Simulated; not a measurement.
W$_{2}$CF$_{2}$:
```yaml
crystal:
  lattice:
    - [2.93933, 0.00000, 0.00000]
    - [-1.46966, 2.54553, 0.00000]
    - [0.00000, 0.00000, 37.00000]
  atoms:
    - { symbol: F, position: [0.00000, 0.00000, 0.42573] }
    - { symbol: W, position: [0.66667, 0.33333, 0.46672] }
    - { symbol: C, position: [0.00000, 0.00000, 0.50000] }
    - { symbol: W, position: [0.33333, 0.66667, 0.53328] }
    - { symbol: F, position: [0.00000, 0.00000, 0.57427] }
```
Free-standing layer in the xy plane with vacuum along z and no interaction between images.

Relaxed with r²SCAN+D4.

Question: All from r²SCAN+D4 (plane waves, PAW), unless another level is named. Give the electronic character.

Answer: metallic.

Question: And the work function?

Answer: 5.18 eV.

Question: Predict the gap with spin–orbit coupling.

Answer: none.

Space group P-3m1 (M2XT2 MXene (hcp sites)-type). The layer was typed in or built on a layer type; whether it exists free-standing was not checked. The r²SCAN+D4 relaxation kept the symmetry of its start; its stability against distortions is not shown here. No spin polarisation was allowed. No Hubbard U is applied. Scalar-relativistic: spin–orbit coupling is off unless named, which matters more the heavier the elements.

Potentials: the later of the program's two PAW sets.
